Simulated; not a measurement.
BeTe (rock salt), relaxed and computed with several functionals (plane waves, PAW).

```tsv
functional	a (Å)	ΔH_f (eV/atom)	B₀ by P(V) fit (GPa)
r²SCAN	5.371	0.12	67.8
PBE	…	…	…
PBEsol	5.302	0.10	72.5
```

Complete the blanks.


- PBE, a (Å): 5.360
- PBE, ΔH_f (eV/atom): 0.15
- PBE, B₀ by P(V) fit (GPa): 66.8

Typed or built starts, not in the databases checked: BeTe, rock salt. Unstable at this level: BeTe, rock salt with PBEsol. All cells were relaxed under the symmetry of their starts (and spin orders); stability against distortions was not tested throughout. Spin–orbit coupling is left out wherever it is not named.

Potentials: the earlier of the program's two PAW sets. The files were generated under PBE; for other functionals the program regenerates the frozen cores, and for LDA and PBEsol the local potential too.

The program is a plane-wave DFT code.

Formation energies count from the lowest solids of the elements computed at the same level, not from gases.
